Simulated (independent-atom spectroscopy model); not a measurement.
Calculated thin-foil intensities (RBEB ionisation, xraylib yields and rates) for an ideal detector. Only a fixed set of main lines is modelled (Kα, Kβ; from Sc Lℓ, Lη, Lα, Lβ1-4,6,15, Lγ1-3; from Gd Mα and Mβ, which are rough), and Siegbahn partners within 80 eV are merged at their weighted mean. Lines under 0.5 % are left out. Conditions: 80 keV beam, spectrum up to 40 keV.

Q: Every element of the compound shows at least one peak. Which elements are present, and in what ratio?

```
energy (keV)  relative intensity
       2.377                 2.0
       2.519                0.58
       2.696                53.3
       2.834                19.3
       2.905                 3.7
       2.906                 4.5
       3.001                 3.6
       3.112                 1.1
       3.144                 1.3
       3.286               100.0
       3.364                0.77
       3.487                39.0
       3.559                10.0
       3.608                0.74
       3.714                11.0
       3.922                 4.4
       3.954                 1.7
       4.160                 1.9
       4.331                0.54
       4.465                43.7
       4.827                19.3
       4.897                 7.5
       5.157                 6.9
       5.531                 3.1
       5.804                 1.7
      20.074                 4.5
      20.216                 8.5
      22.715                 2.3
      24.002                 6.3
      24.210                11.8
      27.263                 3.3
      27.863                0.60
      31.817                 1.6
      32.194                 2.9
      36.353                0.86
```

In this model the signal per atom, relative to the largest, is 1.00 for the peak at 2.696, 0.938 for the peak at 3.286, 0.819 for the peak at 4.465.

A: BaIn₂Rh. Assignments: 2.377 Rh Lℓ, 2.519 Rh Lη, 2.696 Rh Lα1,2, 2.834 Rh Lβ1, 2.905 In Lℓ, 2.906 Rh Lβ3,4, 3.001 Rh Lβ2,15, 3.112 In Lη, 3.144 Rh Lγ1, 3.286 In Lα1,2, 3.364 Rh Lγ2,3, 3.487 In Lβ1, 3.559 In Lβ3,4, 3.608 In Lβ6, 3.714 In Lβ2,15, 3.922 In Lγ1, 3.954 Ba Lℓ, 4.160 In Lγ2,3, 4.331 Ba Lη, 4.465 Ba Lα1,2, 4.827 Ba Lβ1, 4.897 Ba Lβ3,4, 5.157 Ba Lβ2,15, 5.531 Ba Lγ1, 5.804 Ba Lγ2,3, 20.074 Rh Kα2, 20.216 Rh Kα1, 22.715 Rh Kβ1,3, 24.002 In Kα2, 24.210 In Kα1, 27.263 In Kβ1,3, 27.863 In Kβ2, 31.817 Ba Kα2, 32.194 Ba Kα1, 36.353 Ba Kβ1,3. Intensity over signal per atom gives Rh 53.3/1.00 ≈ 53, In 100.0/0.938 ≈ 110, Ba 43.7/0.819 ≈ 53, in the ratio 1 : 2 : 1.
